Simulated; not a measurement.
La$_{2}$MgVO$_{6}$:
Space group R-3, hexagonal axes (No. 148); a = b = 5.572 Å, c = 13.264 Å, α = β = 90.00°, γ = 120.00°

| atom | site | symmetry | x | y | z |
|---|---|---|---|---|---|
| La | 6c | 3. | 0.0000 | 0.0000 | 0.2495 |
| Mg | 3b | -3. | 0.0000 | 0.0000 | 0.5000 |
| V | 3a | -3. | 0.0000 | 0.0000 | 0.0000 |
| O | 18f | 1 | 0.2276 | 0.3232 | 0.0808 |
(The calculation used a cell of 10 atoms; values per cell refer to that cell.)
The run is spin-polarised.

Relaxed at zero pressure with the unnamed program at the r²SCAN level (PAW).

Problem. The volume is raised by 9 % and shape and atoms relax at that volume. What pressure results, and how do the axes share the change?

Solution. -11.9 GPa; a 2.7 %, b 2.7 %, c 3.3 %; the energy rises by 43 meV/atom.

Problem. The gap sampled on the k-mesh is 0.63 eV before. And after?

Solution. 0.66 eV.

Problem. Give the new structure.

Solution. 
Space group R-3, hexagonal axes (No. 148); a = b = 5.724 Å, c = 13.701 Å, α = β = 90.00°, γ = 120.00°

```
atom  site  symmetry       x       y       z
----  ----  --------  ------  ------  ------
La      6c        3.  0.0000  0.0000  0.2487
Mg      3b       -3.  0.0000  0.0000  0.5000
V       3a       -3.  0.0000  0.0000  0.0000
O      18f         1  0.2333  0.3185  0.0803
```

The phase is kept; no other phase was compared at this pressure.

The workflow started from a Materials Project entry (that database holds measured and hypothetical structures alike); the Crystallography Open Database copy checked does not list it. With Mg and V taken as one species the cell has the higher symmetry R-3c, so it may be an ordered model of a mixed-site phase. Its standing as an ambient phase is unchecked. The cell was relaxed with r²SCAN under the symmetry of its start; whether a distortion lowers the energy is not shown. Magnetic state: ferromagnetic, chosen from 3 collinear starts compared on coarse meshes (ties went to the first, and starts can fall back to one state), not a proven ground state. Other orbital occupations within this spin state were not tried. No Hubbard U is applied. Spin–orbit coupling is left out wherever it is not named.

Potentials: the later of the program's two PAW sets.
